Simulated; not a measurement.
Input:

Input:
```yaml
crystal:
  lattice:
    - [5.6920563814, 0.0, 0.0]
    - [0.0, 5.6920563814, 0.0]
    - [0.0, 0.0, 5.6920563814]
  atoms:
    - { symbol: Mg, position: [0.0, 0.0, 0.0] }
    - { symbol: Mg, position: [0.5, 0.5, 0.5] }
    - { symbol: Mg, position: [0.25, 0.0, 0.5] }
    - { symbol: Mg, position: [0.75, 0.0, 0.5] }
    - { symbol: Mg, position: [0.5, 0.25, 0.0] }
    - { symbol: Mg, position: [0.5, 0.75, 0.0] }
    - { symbol: Mg, position: [0.0, 0.5, 0.25] }
    - { symbol: Mg, position: [0.0, 0.5, 0.75] }
kpoints:
  mp_grid: { grid: [7, 7, 7] }
hamiltonian:
  xc: r2scan
  pseudopotentials: { kind: paw }
scf:
  occupations: { method: gaussian, width: 0.1 }
relax:
  f_tol: 0.002
  max_steps: 60
  cell: { stress_tol: 0.008 }
output: { eigenvalues: true }
```

Output (shortened):

```
Pseudopotential: Mg, paw, valence charge 10
Functional definition: r2SCAN
Crystal: 8 atoms, lattice volume = 184.420 Å³
Basis set: ecut = 500 eV, 4697 PW (Γ), exchange–correlation on 180×180×180 points (64 copies of the dense FFT grid, shifted against one another)
Bands: 48, of which v1, the nominal top of the filled ones, is band 40 counted from 1 (39 counted from 0)
Symmetry: 48 space group operations
Space group: Pm-3n (ITA 223), of the structure as read, at distance tolerance 5.7e-5 Å
k-points: 20 of 343
SCF iter   1: F=—  HF=-15410.785594 eV  |F-HF|=—  |Δ(HF+E_count)|=         —  Δρ=7.25e-3  dr2=3.24e-2  dr2_τ=2.46e-3  ethr=1.77e-3  ⟨swp⟩=9.6  Hψ=3980  notcnv=0  defer=1
preconditioner: auto → Kerker (q_TF=auto, 2.374 Å⁻¹)
SCF iter   2: F=—  HF=-15410.818699 eV  |F-HF|=—  |Δ(HF+E_count)|=   3.31e-2  Δρ=3.10e-3  dr2=8.76e-3  dr2_τ=2.09e-4  ethr=4.05e-5  ⟨swp⟩=2.0  Hψ=2044  notcnv=0  defer=36
SCF iter   3: F=—  HF=-15410.820335 eV  |F-HF|=—  |Δ(HF+E_count)|=   1.64e-3  Δρ=8.77e-4  dr2=1.71e-3  dr2_τ=2.92e-5  ethr=1.10e-5  ⟨swp⟩=2.0  Hψ=1707  notcnv=0  defer=36
SCF iter   4: F=—  HF=-15410.820608 eV  |F-HF|=—  |Δ(HF+E_count)|=   2.74e-4  Δρ=1.64e-4  dr2=8.34e-5  dr2_τ=1.41e-6  ethr=2.14e-6  ⟨swp⟩=2.0  Hψ=1008  notcnv=0  defer=36
SCF iter   5: F=—  HF=-15410.820569 eV  |F-HF|=—  |Δ(HF+E_count)|=   3.94e-5  Δρ=3.88e-5  dr2=2.16e-6  dr2_τ=5.00e-8  ethr=1.04e-7  ⟨swp⟩=3.0  Hψ=1616  notcnv=0  defer=36
SCF iter   6: F=-15410.820571 eV  HF=-15410.820571 eV  |F-HF|=4.58e-9  |Δ(HF+E_count)|=   2.73e-6  Δρ=5.59e-6  dr2=5.88e-8  dr2_τ=1.26e-9  ethr=1.25e-10  ⟨swp⟩=8.4  Hψ=4345  notcnv=0
SCF 1 converged in 6 iterations: F = -15410.820571 eV  dr2 = 5.88e-8
relax step   1: F+E_penalty+E_count = -15410.82057147 eV  Δ(F+E_penalty+E_count) = +0.000e0 eV  max|allowed force component| = 1.041e-17 eV/Å  Δτ_max = 0.0000 Å  P = +0.011 GPa  Ω = 184.420 Å³  (6 SCF iters, dr2 threshold 1.00e-7 eV, accepted)
Crystal: 8 atoms, lattice volume = 184.475 Å³
iter 1 solved again at ethr=9.32e-11 eV; its pass at ethr=3.10e-3 eV (dr2=7.45e-8 eV) is discarded
SCF iter   1: F=—  HF=-15410.820562 eV  |F-HF|=—  |Δ(HF+E_count)|=         —  Δρ=6.22e-6  dr2=6.49e-8  dr2_τ=4.73e-7  ethr=9.32e-11  ⟨swp⟩=2.1  Hψ=4111  notcnv=0
preconditioner: auto → Kerker (q_TF=auto, 2.374 Å⁻¹)
SCF iter   2: F=—  HF=-15410.820564 eV  |F-HF|=—  |Δ(HF+E_count)|=   1.82e-6  Δρ=4.52e-6  dr2=4.85e-8  dr2_τ=4.71e-10  ethr=8.11e-11  ⟨swp⟩=2.0  Hψ=1771  notcnv=0
SCF iter   3: F=—  HF=-15410.820564 eV  |F-HF|=—  |Δ(HF+E_count)|=   1.28e-8  Δρ=1.78e-6  dr2=9.73e-9  dr2_τ=1.36e-10  ethr=6.06e-11  ⟨swp⟩=2.0  Hψ=1112  notcnv=0
SCF iter   4: F=-15410.820564 eV  HF=-15410.820564 eV  |F-HF|=3.46e-11  |Δ(HF+E_count)|=   1.60e-9  Δρ=3.48e-7  dr2=2.04e-10  dr2_τ=7.69e-12  ethr=1.00e-12  ⟨swp⟩=3.0  Hψ=3772  notcnv=0
SCF 2 converged in 4 iterations: F = -15410.820564 eV  dr2 = 2.04e-10
relax step   2: F+E_penalty+E_count = -15410.82056364 eV  Δ(F+E_penalty+E_count) = +7.834e-6 eV  max|allowed force component| = 2.823e-17 eV/Å  Δτ_max = 0.0000 Å  P = +0.000 GPa  Ω = 184.475 Å³  energy of the carried Pulay correction = -9.814e-6 eV  (4 SCF …
Crystal: 8 atoms, lattice volume = 184.475 Å³
iter 1 solved again at ethr=1.29e-8 eV; its pass at ethr=3.10e-3 eV (dr2=1.03e-5 eV) is discarded
SCF iter   1: F=—  HF=-15410.820596 eV  |F-HF|=—  |Δ(HF+E_count)|=         —  Δρ=5.88e-7  dr2=3.04e-10  dr2_τ=7.84e-11  ethr=1.29e-8  ⟨swp⟩=4.0  Hψ=6380  notcnv=0
preconditioner: auto → Kerker (q_TF=auto, 2.374 Å⁻¹)
SCF iter   2: F=—  HF=-15410.820569 eV  |F-HF|=—  |Δ(HF+E_count)|=   2.67e-5  Δρ=2.30e-7  dr2=1.21e-10  dr2_τ=1.08e-11  ethr=1.00e-12  ⟨swp⟩=3.1  Hψ=2220  notcnv=0
SCF iter   3: F=—  HF=-15410.820569 eV  |F-HF|=—  |Δ(HF+E_count)|=  1.46e-11  Δρ=1.44e-7  dr2=6.73e-11  dr2_τ=5.20e-13  ethr=1.00e-12  ⟨swp⟩=1.0  Hψ=960  notcnv=0
SCF iter   4: F=—  HF=-15410.820569 eV  |F-HF|=—  |Δ(HF+E_count)|=  3.64e-12  Δρ=9.24e-8  dr2=5.31e-12  dr2_τ=8.22e-13  ethr=1.00e-12  ⟨swp⟩=1.0  Hψ=960  notcnv=0
SCF iter   5: F=—  HF=-15410.820569 eV  |F-HF|=—  |Δ(HF+E_count)|=  9.09e-12  Δρ=3.40e-8  dr2=7.95e-13  dr2_τ=5.17e-14  ethr=1.00e-12  ⟨swp⟩=5.8  Hψ=3807  notcnv=0
SCF iter   6: F=-15410.820569 eV  HF=-15410.820569 eV  |F-HF|=3.64e-12  |Δ(HF+E_count)|=    0.00e0  Δρ=6.92e-9  dr2=3.91e-14  dr2_τ=9.10e-16  ethr=1.00e-12  ⟨swp⟩=4.0  Hψ=2814  notcnv=0
SCF 3 converged in 6 iterations: F = -15410.820569 eV  dr2 = 3.91e-14
relax step   3: F+E_penalty+E_count = -15410.82056917 eV  Δ(F+E_penalty+E_count) = -5.527e-6 eV  max|allowed force component| = 3.141e-17 eV/Å  Δτ_max = 0.0000 Å  P = +0.000 GPa  Ω = 184.475 Å³  stress off target by 1.70e-4 GPa  SCF on the basis re-selected …
basis re-selected at this cell: Δ(F+E_penalty+E_count) = -5.527e-6 eV, ΔP =  0.000 GPa vs the last step
the relaxation is at rest under the 48 symmetry operations that the run kept from its start: a minimum is not shown …
SCF converged after 6 iterations
Stability not checked: this state was not tested for a lower state beside it, because too few of the mixer's solves of this state at the end of the SCF gave a …
Free energy (F): -15410.820569 eV
Harris-Foulkes:  -15410.820569 eV  (|F-HF|=3.64e-12)
Internal energy: -15410.793471 eV  (E = F + TS)
E sigma→0 (E₀):  -15410.807020 eV
Entropy (-TS):   -0.027098 eV (-3.387 meV/atom)
Fermi energy:    5.508527 eV
--- Per-component energies (eV) ---
  E_band       = -2977.600538
  E_kinetic    = 594.323536
  E_local      = -13013.296576  (includes V_loc(G=0)·N_el)
  E_nonlocal   = 767.316960
  E_hartree    = 4653.585680
  E_xc         = -210.813275
  E_vxc        = -306.225706  (∫ρ·V_xc dr)
  E_paw        = -2370.175135  (= ΣΔE_a)
  E_vpaw       = -346.966852  (= ΣTr[D̂ρ^β])
  E_aug_tail   = -0.000012  (compensation charges beyond the density's cutoff)
  E_vtau       = 20.076724  (kinetic-family band-sum trace: ∫τ·v_τ [+ j·A + Jᵃ·Aᵃ] dr)
  E_ewald      = -5831.524986
  E_core_change = -0.209665  (= ΣΔE_core)
  E_smearing   = -0.027098  (= −TS)
  E_closure    =  0.000000  (closes the sum)
  Σ components = -15410.820569   (vs F -15410.820569, Δ=0.00e0)
  [band-id]    e_kinetic+e_local+e_nonlocal+2·e_hartree+e_vxc+e_vpaw+e_augmentation_tail+e_vtau = -2977.600564   (vs E_band -2977.600538, Δ=-2.53e-5)
--- Forces (eV/Å), atoms counted from 1 ---
  atom   1  Mg     0.00000000     0.00000000     0.00000000
  atom   2  Mg     0.00000000     0.00000000     0.00000000
  atom   3  Mg     0.00000000     0.00000000     0.00000000
  atom   4  Mg     0.00000000     0.00000000     0.00000000
  atom   5  Mg     0.00000000     0.00000000     0.00000000
  atom   6  Mg     0.00000000     0.00000000     0.00000000
  atom   7  Mg     0.00000000     0.00000000     0.00000000
  atom   8  Mg     0.00000000     0.00000000     0.00000000
  max |Σ_I F_I| component: 1.27e-17 eV/Å
--- Stress (GPa, compression-positive) ---
        0.000170       0.000000       0.000000
        0.000000       0.000170       0.000000
        0.000000       0.000000       0.000170
  P = ⅓ Tr σ = 0.0002 GPa (0.002 kbar)
--- Band table (eV; the first three rows and the last of 20) ---
  k-point 0: bands = ["-73.4175", "-73.4168", "-73.4168", "-73.4122", "-73.4122", "-73.4122", "-73.2663", "-73.2663", "-38.5488", "-38.5488", "-38.5453", "-38.5176", "-38.5176", "-38.5176", "-38.5091", "-38.5091", "-38.5091", "-38.5078", "-38.5078", …
  k-point 1: bands = ["-73.4175", "-73.4168", "-73.4166", "-73.4124", "-73.4122", "-73.4122", "-73.2663", "-73.2663", "-38.5488", "-38.5476", "-38.5438", "-38.5174", "-38.5174", "-38.5170", "-38.5096", "-38.5096", "-38.5094", "-38.5077", "-38.5073", …
  k-point 2: bands = ["-73.4173", "-73.4169", "-73.4160", "-73.4131", "-73.4122", "-73.4122", "-73.2663", "-73.2663", "-38.5486", "-38.5473", "-38.5363", "-38.5171", "-38.5171", "-38.5155", "-38.5102", "-38.5101", "-38.5101", "-38.5073", "-38.5069", …
  k-point 19: bands = ["-73.4152", "-73.4151", "-73.4151", "-73.4141", "-73.4141", "-73.4140", "-73.2663", "-73.2663", "-38.5254", "-38.5254", "-38.5250", "-38.5143", "-38.5142", "-38.5134", "-38.5134", "-38.5128", "-38.5098", "-38.5095", "-38.5095", …
--- Relaxed structure (2 steps of the walk, 2 accepted, 1 SCFs on fresh bases) ---
  F+E_penalty+E_count = -15410.82056917 eV   max|allowed force component| = 3.141e-17 eV/Å   (the final SCF, on the basis selected at the relaxed cell)
  cell:  # Å, volume = 184.4748 Å³
    - [5.692621984167277, 0.0, 0.0]
    - [0.0, 5.692621984167277, 0.0]
    - [0.0, 0.0, 5.692621984167277]
  atoms:
    - { symbol: Mg, position: [0.0, 0.0, 0.0] }
    - { symbol: Mg, position: [0.5, 0.5, 0.5] }
    - { symbol: Mg, position: [0.25, 0.0, 0.5] }
    - { symbol: Mg, position: [0.75, 0.0, 0.5] }
    - { symbol: Mg, position: [0.5, 0.25, 0.0] }
    - { symbol: Mg, position: [0.5, 0.75, 0.0] }
    - { symbol: Mg, position: [0.0, 0.5, 0.25] }
    - { symbol: Mg, position: [0.0, 0.5, 0.75] }
```

Cost: roughly 70 core-seconds on shared cores.

The start of the workflow was typed in or built on a structure type; neither database checked (COD, Materials Project) lists it. It is not the phase usual at ambient conditions (space group No. 194). The cell was relaxed with r²SCAN under the symmetry of its start; whether a distortion lowers the energy is not shown.

Potentials: the later of the program's two PAW sets.

The program is a plane-wave DFT code.
